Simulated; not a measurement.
K₂O:
```xyz
3
Lattice="0.0000 3.1677 3.1677 3.1677 0.0000 3.1677 3.1677 3.1677 0.0000" Properties=species:S:1:pos:R:3 pbc="T T T"
K      1.5839     1.5839     1.5839
K      4.7516     4.7516     4.7516
O      0.0000     0.0000     0.0000
```

Relaxed with PBEsol.

Q: Decompose the optical modes at the zone centre into irreducible representations, and say which are infrared and Raman allowed.

A: Point group m-3m: Γ_opt = T1u + T2g. Infrared: T1u. Raman: T2g.

Q: Assign frequencies (DFPT, DFT-PBEsol with PAW potentials; without the LO–TO term).

A: T2g 155, T1u 205 cm⁻¹.

Space group Fm-3m (anti-fluorite). The cell was relaxed with PBEsol under the symmetry of its start; of distortions, only those at the zone centre were tested.

Potentials: the later of the program's two PAW sets.
